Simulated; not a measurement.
The relaxed structure here is a generated cell of BiB: the first start was made by placing the elements on the sites of a structure type, and the end was not matched to a known phase here, so it may be hypothetical.

One stationary structure of BiB. These are r2SCAN (plane waves to 500 eV, PAW, scalar-relativistic) values and carry that method's errors.

```
CELL_PARAMETERS angstrom
      3.74743     0.00000     0.00000
     -1.87371     3.24537     0.00000
      0.00000     0.00000     6.13844
ATOMIC_POSITIONS crystal
  B  0.00000 0.00000 0.00000
  B  0.00000 0.00000 0.50000
  Bi 0.33333 0.66667 0.25000
  Bi 0.66667 0.33333 0.75000
```

### Question
Find the space group and the Wyckoff positions (tolerance 0.01 Å).

### Answer
Space group P6₃/mmc (No. 194); a = b = 3.747 Å, c = 6.138 Å, α = β = 90.00°, γ = 120.00°

```tsv
atom	site	symmetry	x	y	z
B	2a	-3m.	0.0000	0.0000	0.0000
Bi	2c	-6m2	0.3333	0.6667	0.2500
```

This is the NiAs type.

### Question
Give the shortest distances between elements (the closest pairs, up to four, under 3.6 Å).

### Answer
B–Bi 2.65 Å; B–B 3.07 Å.

The volume per atom comes out as 18.66 Å³, the band gap is no gap (metallic) and the density of states at the Fermi level comes out as about 0.42 states/eV/atom (0.05 eV Fermi–Dirac broadening, 14×14×8 k-mesh).

No spin polarisation in the result.

The run could not lower the symmetry of its start; a shaken copy of this end point relaxes with r2SCAN to P4₂/mnm (No. 136), 0.47 eV/atom lower.
